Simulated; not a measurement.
Mg₃SnO:
```xyz
5
Lattice="4.3482 0.0000 0.0000 0.0000 4.3482 0.0000 0.0000 0.0000 4.3482" Properties=species:S:1:pos:R:3 pbc="T T T"
Sn     0.0000     0.0000     0.0000
O      2.1741     2.1741     2.1741
Mg     2.1741     2.1741     0.0000
Mg     2.1741     0.0000     2.1741
Mg     0.0000     2.1741     2.1741
```

Relaxed with PBEsol. Special points in fractions of this cell's reciprocal vectors: Γ (0.000, 0.000, 0.000); X (0.000, 0.500, 0.000); M (0.500, 0.500, 0.000); R (0.500, 0.500, 0.500).

Q: List the band energies nearest the Fermi level at these points for PBEsol (plane waves, PAW).

A: In eV from the Fermi level; about four levels below and three above (degenerate sets whole), none deeper than 8.9 eV; points with the same levels are listed once.

```
k                                below                above
-  -----------------------------------  -------------------
Γ  -5.79 -5.79 -5.79 -0.34 -0.34 -0.34       0.62 0.62 1.78
X              -5.05 -4.87 -0.54 -0.54       1.85 3.14 3.40
M              -5.54 -2.55 -2.55 -0.59  0.56 2.66 2.99 2.99
R  -6.24 -6.24 -6.24 -3.45 -3.45 -3.45       1.61 1.61 1.61
```

Space group Pm-3m (anti-perovskite). The start of the workflow was typed in or built on a structure type; neither database checked (COD, Materials Project) lists it. Whether it is the stable phase at ambient conditions was not checked. The PBEsol relaxation kept the symmetry of its start; of distortions, only those at the zone centre were tested. Spin–orbit coupling is left out wherever it is not named.

Potentials: the earlier of the program's two PAW sets. The files were generated under PBE; for other functionals the program regenerates the frozen cores, and for LDA and PBEsol the local potential too.
